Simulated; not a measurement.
**Phonons of ThNF in the PbFCl-type structure**

Method: PBEsol, scalar-relativistic; no spin polarisation; PAW, 420 eV, Gaussian smearing of 0.05 eV. The datasets are the program's generated set soft_2.

```
Th N F
1.0
     3.99128    0.00000    0.00000
     0.00000    3.99128    0.00000
     0.00000    0.00000    5.99697
Th N F
2 2 2
Cartesian
  1.9956 0.0000 1.1688
  0.0000 1.9956 4.8282
  0.0000 0.0000 0.0000
  1.9956 1.9956 0.0000
  1.9956 0.0000 3.5717
  0.0000 1.9956 2.4253
```

This is a trial structure made by placing the elements on a prototype's sites, so it needn't be the stable form.

Force constants come from finite displacements in a 2×2×2 supercell (the unit cell's 6×6×4 k-mesh, folded to it); the long-range dipole term is included. Points in reciprocal vectors of this cell: Γ = (0.000, 0.000, 0.000), X = (0.000, 0.500, 0.000), M = (0.500, 0.500, 0.000), Z = (0.000, 0.000, 0.500), R = (0.000, 0.500, 0.500), A = (0.500, 0.500, 0.500).

Problem. Is the structure dynamically stable along this path, and where does the spectrum end?

Solution. No: a branch is imaginary, down to 117i cm⁻¹ at M. The highest frequency is 694 cm⁻¹, at M. Points that don't fit the supercell are interpolated. At Γ the polar modes depend on the direction of approach; the table gives the limit along the path's first leg.

Frequencies at the named points (cm⁻¹, imaginary ones negative):
| point | ω (cm⁻¹) |
| --- | --- |
| Γ | -81 0 0 0 46 88 88 161 161 204 271 296 392 411 567 567 593 644 |
| X | 44 44 72 72 105 105 128 128 177 177 289 289 434 434 493 493 640 640 |
| M | -117 -117 118 118 134 134 141 141 219 219 295 295 359 359 405 405 694 694 |
| Z | -80 -80 -29 -29 99 120 120 131 131 170 294 393 413 413 426 566 566 642 |
| R | 76 76 80 80 88 88 96 96 189 189 293 293 437 437 494 494 635 635 |
| A | -96 -96 44 44 136 136 189 189 196 196 288 288 359 359 405 405 690 690 |

It took of the order of 24 core-minutes on a shared host.

 Spin–orbit coupling, which matters for such heavy elements, is left out.
